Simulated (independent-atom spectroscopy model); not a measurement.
## X-ray reflectivity of ZrO₂ / SiO₂

Calculated: specular X-ray reflectivity by Parratt recursion with Névot-Croce roughness and Henke factors; no beam divergence or background; θ is the grazing angle of incidence, not 2θ. Photon energy 6930.3 eV; layers from the top.

```
layer  density (g/cm³)  thickness (nm)  roughness of its top (nm)
 ZrO₂             5.28            41.5                       0.32
 SiO₂              2.2       substrate                       0.18
```

| θ (°) | log₁₀ R |
| --- | --- |
| 0.08 | -0.01 |
| 0.11 | -0.01 |
| 0.14 | -0.02 |
| 0.17 | -0.02 |
| 0.2 | -0.03 |
| 0.23 | -0.04 |
| 0.26 | -0.05 |
| 0.29 | -0.06 |
| 0.32 | -0.08 |
| 0.35 | -0.13 |
| 0.38 | -0.47 |
| 0.41 | -0.65 |
| 0.44 | -1.32 |
| 0.47 | -1.09 |
| 0.5 | -1.33 |
| 0.53 | -1.91 |
| 0.56 | -1.46 |
| 0.59 | -1.71 |
| 0.62 | -2.39 |
| 0.65 | -1.85 |
| 0.68 | -1.89 |
| 0.71 | -2.56 |
| 0.74 | -2.39 |
| 0.77 | -2.09 |
| 0.8 | -2.38 |
| 0.83 | -3.08 |
| 0.86 | -2.48 |
| 0.89 | -2.38 |
| 0.92 | -2.84 |
| 0.95 | -3.23 |
| 0.98 | -2.65 |
| 1.01 | -2.65 |
| 1.04 | -3.24 |
| 1.07 | -3.33 |
| 1.1 | -2.83 |
| 1.13 | -2.91 |
| 1.16 | -3.58 |
| 1.19 | -3.45 |
| 1.22 | -3.01 |
| 1.25 | -3.13 |
| 1.28 | -3.86 |
| 1.31 | -3.59 |
| 1.34 | -3.18 |
| 1.37 | -3.33 |
| 1.4 | -4.09 |
| 1.43 | -3.74 |
| 1.46 | -3.35 |
| 1.49 | -3.50 |
| 1.52 | -4.29 |
| 1.55 | -3.90 |
| 1.58 | -3.50 |
| 1.61 | -3.66 |
| 1.64 | -4.47 |
| 1.67 | -4.06 |
| 1.7 | -3.65 |
| 1.73 | -3.80 |
| 1.76 | -4.61 |
| 1.79 | -4.23 |
| 1.82 | -3.80 |
| 1.85 | -3.93 |

The reflectivity stays below one half from 0.38° on. Away from its ends the grid shows 13 minima deeper than 0.02 in log₁₀ R, and log₁₀ R is -3.9 at 1.85°.
